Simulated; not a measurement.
# VH₄ and its competing phases

The calculation used DFT PBE, scalar-relativistic, plane waves, PAW. Settings: cutoff 420 eV, Γ-centred meshes spaced at most about 0.3 Å⁻¹, and about 0.25 Å⁻¹ or finer for metals (2π included), Gaussian smearing. Spin is collinear in cells that carry moments; the others ran without spin or lost their moments.

Formation energies are uncorrected and refer to the elements' standard structures at the same level (H₂ as a molecule).

These are static total energies at zero pressure. With hydrogen, zero-point motion can shift formation energies by some tens of meV/atom. Another magnetic order may lie lower.

The competitors are the elements and 3 reference phases of this chemical system (from databases or known types: V2H, VH, VH2), relaxed at the same level; other known phases may be missing.

The candidate was reached from: NiHg4 type (Im-3m).

```cif
data_structure
_symmetry_space_group_name_H-M 'Im-3m'
_symmetry_Int_Tables_number 229
_cell_length_a 4.1085
_cell_length_b 4.1085
_cell_length_c 4.1085
_cell_angle_alpha 90.000
_cell_angle_beta 90.000
_cell_angle_gamma 90.000
_cell_volume 69.35
loop_
_atom_site_label
_atom_site_type_symbol
_atom_site_symmetry_multiplicity
_atom_site_Wyckoff_symbol
_atom_site_fract_x
_atom_site_fract_y
_atom_site_fract_z
_atom_site_occupancy
V1 V 2 a 0.00000 0.00000 0.00000 1
H1 H 8 c 0.25000 0.25000 0.75000 1
```

Question: Where does it stand against these competitors?

Answer: Not stable. Its formation energy is 0.431 eV/atom. The lowest competing mixture at this composition is this:

```json
{"phase": "H₂ gas", "space group": "-", "source": "element", "share of atoms": "0.4000", "ΔE_f (eV/atom)": "0.000"}
{"phase": "VH2", "space group": "Fm-3m (No. 225)", "source": "Materials Project", "share of atoms": "0.6000", "ΔE_f (eV/atom)": "-0.210"}
```

The mixture lies at -0.126 eV/atom, and the candidate lies 0.56 eV/atom above it. The candidate matches no cell in the subsets of the Crystallography Open Database and the Materials Project at hand. Such a cell could exist only far from equilibrium. It carries parallel moments up to 0.9 μB.
